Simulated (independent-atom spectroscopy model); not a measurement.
## Neutron scattering length density of Ag₅Au₃S₄

Material: Ag₅Au₃S₄, density 7.351 g/cm³ (from a DFT-relaxed cell). Computed from tabulated neutron scattering lengths and cross sections; absorption goes as the wavelength, and magnetic scattering is left out.

Wavelength 0.5 Å.

```
Scattering length density                                : 2.27 × 10⁻⁶ Å⁻²
Critical q                                               : 0.0107 Å⁻¹
Absorption coefficient                                   : 0.601 cm⁻¹
Incoherent coefficient                                   : 0.0148 cm⁻¹
N × coherent cross section (no crystal structure)        : 0.169 cm⁻¹
1/e length, absorption and incoherent                    : 16.2 mm
X-ray scattering length density at Cu Kα (rₑNΣf₁, Henke) : 52.1 × 10⁻⁶ Å⁻²
```
